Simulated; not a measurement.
input.yaml:

```yaml
crystal:
  lattice:
    - [-2.1836482914, 2.1836482914, 4.1426059853]
    - [2.1836482914, -2.1836482914, 4.1426059853]
    - [2.1836482914, 2.1836482914, -4.1426059853]
  atoms:
    - { symbol: Ac, position: [0.0, 0.0, 0.0] }
    - { symbol: Si, position: [0.3665150148, 0.3665150148, 0.0] }
    - { symbol: Si, position: [0.6334849852, 0.6334849852, 0.0] }
basis:
  ecutwfc: 600
  ecutrho_ratio: 5
kpoints:
  mp_grid: { grid: [10, 10, 10] }
hamiltonian:
  xc: pbesol
scf:
  occupations: { method: gaussian, width: 0.05 }
output:
  forces: true
  stress: true
  eigenvalues: true
relax:
  f_tol: 0.01
  max_steps: 40
  cell: { stress_tol: 0.1, fix: [volume] }
```

Launched as:
```sh
dft run input.yaml --threads 4 --pin off --max-ram 4096MiB --backend cpu --events-out ev --progress --plain --runs-dir out
```

This is a trial structure made by placing the elements on a prototype's sites, so it needn't be the stable form.

Task: Before reading the output: what should come out?

Result: Energy lowered by 0.5 meV/atom, pressure 2.1 GPa, gap on the mesh zero (metallic) (PBEsol, scalar-relativistic).

The output:

```
Pseudopotentials: kind: paw
Pseudopotential: Ac, paw, valence charge 21, recommended cutoff 590 eV (normal), Ac.paw
Pseudopotential: Si, paw, valence charge 4, recommended cutoff 420 eV (normal), Si.paw
Crystal: 3 atoms, lattice volume = 79.013 Å³
Basis set: ecut = 600 eV, 2689 PW (Γ), exchange–correlation on 96×96×96 points (8 copies of the dense FFT grid, shifted against one another)
Bands: 19, of which v1, the nominal top of the filled ones, is band 15 counted from 1 (14 counted from 0)
Symmetry: 16 space group operations
Space group: I4/mmm (ITA 139), of the structure as read, at distance tolerance 4.3e-5 Å
k-points: 102 of 1000
Initial density: superposition of atomic densities (chi_scale 0.1, normalization cell, long waves kept (reshape's long-wave potential 0.00 eV rms))
Initial wavefunctions: pseudopotential atomic-orbital guess
Functional: x = pbesol(κ = 0.804, μ = 0.12346), c = pbesol(β = 0.046)
```

SCF trace (energy estimate counted from the last row; the run made several SCF loops, for ionic steps, more bands or searches for a lower state, numbered loop.iteration):
```tsv
iteration	ΔE (eV)	density residual (eV)
1.1	-0.232	6.74e-1
1.2	-0.085	2.72e-1
1.3	1.0e-03	4.73e-3
1.4	1.4e-03	8.66e-4
1.5	1.6e-03	4.35e-5
1.6	1.5e-03	6.69e-7
1.7	1.5e-03	3.39e-8
2.1	1.8e-04	3.42e-4
2.2	2.7e-04	1.23e-4
2.3	3.1e-04	1.75e-6
2.4	3.1e-04	6.07e-8
3.1	-5.6e-05	1.72e-4
3.2	-1.9e-05	5.56e-5
3.3	0.000	1.07e-6
3.4	0.000	6.96e-8
4.1	6.3e-05	8.54e-8
4.2	0.000	2.11e-8
4.3	0.000	1.91e-9
4.4	0.000	1.94e-10
4.5	0.000	9.39e-12
```

```
SCF converged after 5 iterations
Free energy (F): -17101.845690 eV
E sigma→0 (E₀):  -17101.844898 eV
Entropy (-TS):   -0.001584 eV (-0.528 meV/atom)
Fermi energy:    9.949284 eV
--- Forces (eV/Å), atoms counted from 1 ---
  atom   1  Ac     0.00000000     0.00000000     0.00000000
  atom   2  Si     0.00000000     0.00000000    -0.00159584
  atom   3  Si     0.00000000     0.00000000     0.00159584
--- Stress (GPa, compression-positive) ---
        2.065170       0.000000       0.000000
        0.000000       2.065170       0.000000
        0.000000       0.000000       2.068737
  P = ⅓ Tr σ = 2.0664 GPa (20.664 kbar)
--- Relaxed structure (3 steps of the walk, 3 accepted, 1 SCFs on fresh bases) ---
  F+E_penalty+E_count = -17101.84568998 eV   max|allowed force component| = 1.596e-3 eV/Å   (the final SCF, on the basis selected at the relaxed cell)
  cell:  # Å, volume = 79.0131 Å³
    - [-2.18113, 2.18113, 4.15216]
    - [2.18113, -2.18113, 4.15216]
    - [2.18113, 2.18113, -4.15216]
  atoms:
    - { symbol: Ac, position: [0.00000, 0.00000, 0.00000] }
    - { symbol: Si, position: [0.36585, 0.36585, 0.00000] }
    - { symbol: Si, position: [0.63415, 0.63415, 0.00000] }
```

Absolute energies hang on the potentials; compare differences alone.

For elements this heavy, spin–orbit coupling would shift levels and gaps; it isn't included here. The cell is a metal with an odd number of electrons, and spin polarisation wasn't tried.

Cost: one of the runs behind this, the PBEsol single point (3 atoms in its input), needed 48 s on 4 threads (processor not recorded). The program was a development build.
